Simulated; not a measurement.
The relaxed structure here is a generated cell of WSe2: the first start was made by placing the elements on the sites of a structure type, and the end was not matched to a known phase here, so it may be hypothetical. Known forms of WSe2 include space group No. 194.

One stationary structure of WSe₂. Space group Fm-3m (No. 225), AFLOW prototype AB2_cF12_225_a_c (C1, as in CaF2). These are r2SCAN (plane waves to 500 eV, PAW, scalar-relativistic) values and carry that method's errors.

```cif
data_Se8W4
_chemical_formula_sum 'W4 Se8'
_space_group_name_H-M_alt 'Fm-3m'
_space_group_IT_number 225
_space_group_name_Hall '-F 4 2 3'
_cell_length_a 6.26137
_cell_length_b 6.26137
_cell_length_c 6.26137
_cell_angle_alpha 90.000
_cell_angle_beta 90.000
_cell_angle_gamma 90.000
loop_
_atom_site_label
_atom_site_type_symbol
_atom_site_symmetry_multiplicity
_atom_site_Wyckoff_symbol
_atom_site_fract_x
_atom_site_fract_y
_atom_site_fract_z
_atom_site_occupancy
W1 W 4 a 0.00000 0.00000 0.00000 1
Se1 Se 8 c 0.25000 0.25000 0.25000 1
```
(The calculation used a cell of 3 atoms; values per cell refer to that cell.)

```yaml
volume_per_atom: 20.46 Å³
density: 9.25 g/cm³
band_gap: no gap (metallic)
Density of states at the Fermi level: about 0.31 states/eV/atom (0.05 eV Fermi–Dirac broadening, 13×13×13 k-mesh)
magnetic_moment: net 0.63 μB/atom, ferromagnetic
shortest_distances: Se–W 2.71 Å; Se–Se 3.13 Å
k-mesh: 13×13×13
```

Spin state reached: ferromagnetic (net 0.63 μB/atom); other spin orders were not run from this start.

The run could not lose the symmetry of its start; a randomly shaken copy of 6 atoms returns to this structure.

All atoms sit on sites fixed by symmetry, so only the cell could relax.
